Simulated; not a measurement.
ZnO:
```yaml
crystal:
  lattice:
    - [3.27935, 0.00000, 0.00000]
    - [-1.63968, 2.84000, 0.00000]
    - [0.00000, 0.00000, 5.29369]
  atoms:
    - { symbol: Zn, position: [0.66667, 0.33333, 0.00213] }
    - { symbol: Zn, position: [0.33333, 0.66667, 0.50213] }
    - { symbol: O, position: [0.66667, 0.33333, 0.62307] }
    - { symbol: O, position: [0.33333, 0.66667, 0.12307] }
```

Relaxed with PBE.

Problem. Give charges and volumes of the independent atoms from Bader basins, PBE in a plane-wave PAW code.

Solution. 

```csv
atom,Bader charge (e),Bader volume (Å³)
Zn1,+1.21,11.3
O3,-1.21,13.4
```

Space group P6_3mc (wurtzite). Symmetry was held in the PBE relaxation; phonons on a q-mesh show no instability.

Potentials: the later of the program's two PAW sets.
